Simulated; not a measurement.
BeS (wurtzite, P6_3mc) at seven volumes, PBE (plane waves, PAW), shape and atoms relaxed at each. One row is withheld.

```csv
V (Å³/atom),P (GPa),gap on the k-mesh (eV)
13.208,10.44,3.33
13.644,6.44,3.47
14.079,2.99,3.60
14.514,0.00,3.71
14.950,-2.59,3.80
15.385,?,?
15.821,-6.78,3.99
```

**Question.** Fit the shown pressures and predict the withheld one.

**Answer.** P = (3/2)B₀(x^(7/2) − x^(5/2))[1 + (3/4)(B′ − 4)(x − 1)] with x = (V₀/V)^(2/3). Least squares on the six rows gives V₀ = 14.514 Å³/atom, B₀ = 92.6 GPa, B′ = 3.79. At V = 15.385, x = 0.9619 and P = -4.83 GPa. The run itself gave -4.83 GPa.

**Question.** Do the same for the gap.

**Answer.** A parabola in y = ln(V/V₀) gives E_g = 3.71 + (3.6)y + (-4)y² eV; at y = 0.0583 that is 3.90 eV. The run gave 3.90 eV.

A made-up cell: these elements were put on the sites of a structure type; neither database checked (COD, Materials Project) lists it. COD files the formula under space group No. 216, so this cell is another polymorph or a model. Its standing as an ambient phase is unchecked. The PBE relaxation kept the symmetry of its start; whether a distortion lowers the energy is not shown.

Potentials: the later of the program's two PAW sets.
